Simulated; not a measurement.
B₆As:
```
CELL_PARAMETERS angstrom
      3.06606     1.77019     3.96559
     -3.06606     1.77019     3.96559
      0.00000    -3.54038     3.96559
ATOMIC_POSITIONS crystal
  B  0.01508 0.01508 0.32495
  B  0.98492 0.98492 0.67505
  B  0.32495 0.01508 0.01508
  B  0.67505 0.98492 0.98492
  B  0.01508 0.32495 0.01508
  B  0.98492 0.67505 0.98492
  B  0.82174 0.27274 0.82174
  B  0.17826 0.72726 0.17826
  B  0.82174 0.82174 0.27274
  B  0.17826 0.17826 0.72726
  B  0.27274 0.82174 0.82174
  B  0.72726 0.17826 0.17826
  As 0.60036 0.60036 0.60036
  As 0.39964 0.39964 0.39964
```

Relaxed with r²SCAN. Special points in fractions of this cell's reciprocal vectors: Γ (0.000, 0.000, 0.000); T (0.500, 0.500, 0.500); H2 (0.700, 0.300, 0.500); H0 (0.500, -0.300, 0.300); L (0.500, 0.000, 0.000); S0 (0.400, -0.400, 0.000); S2 (0.600, 0.000, 0.400); F (0.500, 0.000, 0.500).

Question: List the band energies nearest the valence-band maximum at these points for the unnamed program at the r²SCAN with spin–orbit coupling level (PAW).

Answer: In eV from the valence-band maximum; about four levels below and three above (degenerate sets whole), none deeper than 8.9 eV; points with the same levels are listed once.

```json
[
 {"k": "Γ", "below": "-0.08 -0.08 -0.08 -0.08", "above": "4.79 4.79 5.09 5.09"},
 {"k": "T", "below": "-0.80 -0.80 0.00 0.00", "above": "2.97 2.97 3.96 3.96"},
 {"k": "H2", "below": "-1.25 -1.25 -0.75 -0.75", "above": "4.06 4.06 4.26 4.26"},
 {"k": "L", "below": "-1.17 -1.17 -0.11 -0.11", "above": "2.88 2.88 4.49 4.49"},
 {"k": "S0", "below": "-0.92 -0.92 -0.27 -0.27", "above": "3.75 3.75 4.21 4.21"},
 {"k": "F", "below": "-0.73 -0.73 -0.29 -0.29", "above": "3.69 3.69 4.76 4.76"}
]
```

Space group R-3m. The workflow started from a Materials Project entry (that database holds measured and hypothetical structures alike); the Crystallography Open Database copy checked does not list it. Its standing as an ambient phase is unchecked. Symmetry was held in the r²SCAN relaxation; of distortions, only those at the zone centre were tested.

Potentials: the later of the program's two PAW sets.
